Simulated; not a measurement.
## Relaxation: Gd₂SeO₂

input.yaml:

```yaml
crystal:
  lattice:
    - [3.846209, 0.030935, -0.001961]
    - [-1.896314, 3.33707, -0.005675]
    - [-0.00347, -0.0136, 6.86611]
  atoms:
    - { symbol: Se, position: [0.013332, 0.997136, 0.998077] }
    - { symbol: O, position: [0.336175, 0.670843, 0.609674] }
    - { symbol: O, position: [0.650075, 0.325712, 0.385006] }
    - { symbol: Gd, position: [0.28217, 0.689015, 0.2876], spin: 7.0 }
    - { symbol: Gd, position: [0.66559, 0.316646, 0.712748], spin: -7.0 }
kpoints:
  mp_grid: { grid: [5, 5, 3], shift: [0.5, 0.5, 0.5] }
magnetization:
  spin_polarized: true
scf:
  occupations: { method: fermi_dirac, width: 0.0768 }
  lower_state_search: "off"
hamiltonian:
  pseudopotentials: { kind: paw }
  xc: pbe
basis:
  ecutwfc: 420
  fft_grid_basis: typed
relax:
  max_steps: 40
  cell: { p_target: 5.0 }
output:
  forces: true
  stress: true
  eigenvalues: true
  bader: false
  populations: true
  elf: true
  write_potential: true
  volumetric_format: npy
  dos:
    e_range: [-12, 8]
    de: 0.05
    projected: { site_lists: { Gd: [Gd], O: [O], Se: [Se] } }
  write_density: true
checkpoint:
  read: saved_state
```

The command:

```bash
dft run input.yaml --threads 2 --pin off --max-ram 4096MiB --backend cpu --events-out ev --progress --plain --runs-dir out
```

Origin of the cell: a strained cell with displaced atoms, so it need not be a known compound.

The saved state is a converged single point of the same cell, with its larger moments on Gd4 up, Gd5 down.

Steps («new basis» is an SCF on plane waves selected anew at the same cell):

| step | ΔH (meV/atom) | max force component (eV/Å) | P (GPa) | volume (Å³) | SCF iterations | step was |
| --- | --- | --- | --- | --- | --- | --- |
| 1 | 0.0 | 1.433 | 5.01 | 88.53 | 7 | accepted |
| 2 | -53.6 | 1.056 | 5.13 | 87.94 | 11 | accepted |
| 3 | -62.0 | 0.508 | 2.52 | 88.63 | 8 | accepted |
| 4 | -70.2 | 0.008 | 5.26 | 87.17 | 8 | accepted |
| 5 | -70.3 | 0.015 | 5.08 | 87.27 | 4 | accepted |
| 6 | -70.3 | 0.000 | 5.01 | 87.33 | 6 | accepted |
| 7 | -69.9 | 0.001 | 4.97 | 87.33 | 7 | new basis |
| 8 | -70.0 | 0.001 | 5.01 | 87.30 | 5 | accepted |
| 9 | -69.9 | 0.001 | 5.01 | 87.30 | 5 | new basis |

Step 1, with forces in eV/Å:

```xyz
5
Lattice="3.846 0.031 -0.002 -1.896 3.337 -0.006 -0.003 -0.014 6.866" Properties=species:S:1:pos:R:3:forces:R:3 pbc="T T T" step=1
Se   -1.843    3.314    6.847   -0.742    0.253   -0.287
O     0.019    2.241    4.182   -0.240   -0.275    1.276
O     1.881    1.102    2.640   -0.315    0.363   -0.806
Gd   -0.222    2.304    1.970    1.433   -0.723    0.307
Gd    1.957    1.068    4.891   -0.136    0.382   -0.489
```

Step 2, with forces in eV/Å:

```xyz
5
Lattice="3.872 -0.002 -0.016 -1.938 3.358 0.006 -0.029 -0.005 6.766" Properties=species:S:1:pos:R:3:forces:R:3 pbc="T T T" step=2
Se   -2.025    3.368    6.744    0.090   -0.084    0.210
O    -0.061    2.239    4.270    0.057   -0.110   -0.517
O     1.916    1.105    2.479   -0.357    0.110    0.355
Gd   -0.071    2.244    1.988    0.269   -0.093   -1.056
Gd    1.882    1.098    4.757   -0.060    0.177    1.008
```

Step 3, with forces in eV/Å:

```xyz
5
Lattice="3.871 0.017 -0.002 -1.921 3.369 0.000 -0.003 -0.003 6.779" Properties=species:S:1:pos:R:3:forces:R:3 pbc="T T T" step=3
Se   -1.978    3.374    6.766    0.074   -0.056    0.052
O    -0.032    2.248    4.275   -0.041    0.031   -0.290
O     1.913    1.130    2.485   -0.083   -0.018    0.271
Gd   -0.035    2.248    1.918    0.053    0.019    0.474
Gd    1.898    1.128    4.843   -0.003    0.023   -0.508
```

Step 4, with forces in eV/Å:

```xyz
5
Lattice="3.840 0.004 0.000 -1.917 3.327 0.000 0.001 0.000 6.820" Properties=species:S:1:pos:R:3:forces:R:3 pbc="T T T" step=4
Se   -1.957    3.326    6.810    0.003   -0.001    0.000
O    -0.039    2.219    4.263   -0.003    0.000   -0.002
O     1.883    1.110    2.538   -0.008   -0.003    0.004
Gd   -0.038    2.218    1.955    0.006    0.004   -0.007
Gd    1.881    1.111    4.846    0.001    0.001    0.005
```

Step 5, with forces in eV/Å:

```xyz
5
Lattice="3.846 0.003 0.000 -1.921 3.332 0.000 0.000 0.000 6.809" Properties=species:S:1:pos:R:3:forces:R:3 pbc="T T T" step=5
Se   -1.961    3.331    6.799    0.001    0.000    0.000
O    -0.040    2.222    4.257   -0.001    0.000    0.002
O     1.885    1.111    2.533   -0.003   -0.001   -0.001
Gd   -0.039    2.221    1.951    0.002    0.001    0.014
Gd    1.883    1.112    4.839    0.000    0.000   -0.015
```

Step 9, with forces in eV/Å:

```xyz
5
Lattice="3.849 0.001 0.000 -1.924 3.334 0.000 0.000 0.000 6.803" Properties=species:S:1:pos:R:3:forces:R:3 pbc="T T T" step=9
Se   -1.964    3.333    6.794    0.000    0.000    0.000
O    -0.040    2.223    4.254    0.000    0.000   -0.001
O     1.885    1.111    2.531    0.000    0.000    0.001
Gd   -0.040    2.222    1.950    0.001    0.000   -0.001
Gd    1.884    1.111    4.834   -0.001    0.000    0.001
```

```yaml
Enthalpy_lowered_by: 69.9 meV/atom
Volume_change: -1.38 %
Final_pressure: 5.01 GPa
Relaxation_steps_listed: 9
Gap_on_the_mesh: 2.07 eV
Site_moments_at_the_end_small_spheres_which_read_low: Gd4 +6.8, Gd5 -6.8 μB
Total_moment: 0.00 μB
```

Caveats: f shells without a U or exact exchange are poorly placed; no spin-orbit coupling, though heavy elements are present; the magnetic state was chosen at the start cell and may not be the lowest after relaxing.

It ran for 3.6 min on 2 threads of Arm Neoverse V1, with other jobs on the host, peak memory 0.55 GiB, from a saved density.
